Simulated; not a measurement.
AlBRu3 (cubic perovskite, space group No. 221) at seven volumes, plane-wave PAW PBE, scaled uniformly. One row is withheld.

| V (Å³/atom) | P (GPa) |
|---|---|
| 12.096 | 26.28 |
| 12.495 | 16.04 |
| 12.894 | 7.36 |
| 13.293 | 0.01 |
| 13.692 | -6.22 |
| 14.090 | -11.50 |
| 14.489 | ? |

Problem. Fit the shown pressures and predict the withheld one.

Solution. Third-order Birch–Murnaghan: P = (3/2)B₀(x^(7/2) − x^(5/2))[1 + (3/4)(B′ − 4)(x − 1)] with x = (V₀/V)^(2/3). Least squares on the six rows gives V₀ = 13.294 Å³/atom, B₀ = 225.2 GPa, B′ = 4.48. At V = 14.489, x = 0.9442 and P = -15.99 GPa. The run itself gave -15.96 GPa.

Space group Pm-3m (cubic perovskite). The start of the workflow was typed in or built on a structure type; neither database checked (COD, Materials Project) lists it. Its standing as an ambient phase is unchecked. Symmetry was held in the PBE relaxation; whether a distortion lowers the energy is not shown. No spin polarisation was allowed.

Potentials: the earlier of the program's two PAW sets.
